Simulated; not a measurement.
Formation energy of PaGe3 in the TiAl3-type structure

The computed numbers are results of PBEsol, scalar-relativistic (collinear spin) in a plane-wave PAW code at 420 eV, 10×10×10 k-mesh, Gaussian smearing of 0.05 eV; PAW files: the program's generated set soft_2.

The structure was built from a prototype; whether the compound forms in it isn't claimed.

It takes space group I4/mmm (No. 139, tetragonal). Conventional cell: a = 4.067 Å, b = 4.067 Å, c = 9.294 Å, α = 90.00°, β = 90.00°, γ = 90.00°. Around Pa (site symmetry 4/mmm) lie 12 Ge at 2.88 to 3.09 Å. Ge (site symmetry 4/mmm) has 4 Pa at 2.88 Å and 8 Ge at 3.09 Å as nearest neighbours. Ge (site symmetry -4m2) is surrounded by 8 Ge at 2.88 to 3.09 Å and 4 Pa at 3.09 Å. (Shells end 15 % past the nearest neighbour.)

The elements were computed in their standard states with the same datasets, cutoff and functional (metals past bismuth relaxed, though not below 94.5 % of their measured volumes, the rest of the way estimated from pressure and bulk modulus). Total energies depend on the potentials used, so only differences within one code and one set of settings carry meaning.

Energy of the relaxed cell (4 atoms, smearing extrapolated to zero): -26228.806 eV. Elements, in eV/atom: Pa -13466.883, Ge -4253.497.

Problem. What is the formation energy?

Solution. [-26228.806 − (1 × -13466.883 + 3 × -4253.497)] / 4 = -0.36 eV/atom, or -35 kJ per mole of atoms.

The value is for 0 K, without zero-point energy. A negative value shows stability against the elements alone, not against other compounds or structures.

With 55 valence electrons in the calculation's cell and no magnetic order, the bands, two electrons each, can't all be full or empty: band theory demands a metal. (Only strong correlation, outside this picture, could make a Mott insulator of it.)

These numbers lack spin–orbit coupling. The starting moments died out; a magnetic state reached from other starts isn't excluded.

Cost: 5 of the runs behind this (inputs of 4 atoms) took 19 to 69 s of wall time each (median 21 s), on 4 threads of Arm Neoverse N1 (where recorded). Launch command of the longest: `dft run input.yaml --threads 4 --pin off --max-ram 4096MiB --backend cpu --events-out ev --progress --plain --runs-dir out`. Some hosts were shared with other jobs. The program was a development build.
